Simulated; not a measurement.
A starting guess for ZrO2:

```xyz
6
Lattice="3.6000 0.0000 0.0000 0.0000 3.6000 0.0000 0.0000 0.0000 5.1800" Properties=species:S:1:pos:R:3 pbc="T T T"
Zr     0.0000     0.0000     0.0000
Zr     1.8000     1.8000     2.5900
O      0.0000     1.8000     1.0531
O      0.0000     1.8000     3.6431
O      1.8000     0.0000     1.5369
O      1.8000     0.0000     4.1269
```

**Question.** What pressure and largest force component does PBEsol (plane waves, PAW) find here?

**Answer.** -2.7 GPa and 0.07 eV/Å.

**Question.** Cell and atoms are relaxed under the start's symmetry. What changes?

**Answer.** The volume shrinks by 0.9 % and the energy changes by -1 meV/atom; space group P4_2/nmc. Structure at the end of this first relaxation, on a coarse k-mesh:
```xyz
6
Lattice="3.5845 0.0000 0.0000 0.0000 3.5845 0.0000 0.0000 0.0000 5.1772" Properties=species:S:1:pos:R:3 pbc="T T T"
Zr     0.0000     0.0000     0.0000
Zr     1.7922     1.7922     2.5886
O      0.0000     1.7922     1.0431
O      0.0000     1.7922     3.6317
O      1.7922     0.0000     1.5456
O      1.7922     0.0000     4.1342
```

This is a known high-temperature phase of the composition, computed here at zero pressure and temperature. The cell was relaxed with PBEsol under the symmetry of its start; its stability against distortions is not shown here. The run is not spin-polarised.

Potentials: the later of the program's two PAW sets.
